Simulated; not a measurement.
Data:

LiCrO2:
```
CELL_PARAMETERS angstrom
      4.87253     1.45169     0.00000
     -4.87253     1.45169     0.00000
     -0.79218     0.00000     4.78362
ATOMIC_POSITIONS crystal
  Li 0.75000 0.25000 0.75000
  Cr 0.00000 0.00000 0.50000
  O  0.38534 0.61466 0.62279
  O  0.61466 0.38534 0.37721
  Li 0.25000 0.75000 0.25000
  Cr 0.50000 0.50000 0.00000
  O  0.88534 0.11466 0.12279
  O  0.11466 0.88534 0.87721
```
The run is spin-polarised; directions of the spins, atom by atom: 0 ↑ 0 0 0 ↓ 0 0.

This is the PBEsol-relaxed structure. x, y and z are the axes in which the lattice vectors are written.

### Question
All from the unnamed program at the PBEsol level (PAW), unless another level is named. Give the electron effective mass.

### Answer
0.68, 4.8, 19 mₑ (principal values).

### Question
And the formation energy from the elements (no fitted shifts)?

### Answer
-2.07 eV/atom.

### Question
What about the band gap?

### Answer
1.29 eV (smallest direct gap 1.29 eV).

### Question
Predict the conduction-band minimum.

### Answer
off the standard path, at k = (0.469, -0.469, -0.453) in fractions of the reciprocal vectors.

Space group C2/m. The first step of the workflow began from a Materials Project structure, measured or hypothetical; the Crystallography Open Database files this formula in space group No. 166, but the cells were not matched. Whether it is the stable phase at ambient conditions was not checked. The cell lies within 0.15 Å of space group R-3m, so the lower symmetry may be a remainder of the relaxation or due to the spin order. Symmetry was held in the PBEsol relaxation, as lowered by the spin order; whether a distortion lowers the energy is not shown. The final state is antiferromagnetic, chosen from 4 collinear starts compared on coarse meshes (ties went to the first, and starts can fall back to one state), not a proven ground state. No Hubbard U is applied. The references are the lowest solids computed at this level, not always the standard phases (solids in place of the gases).

Potentials: the later of the program's two PAW sets.
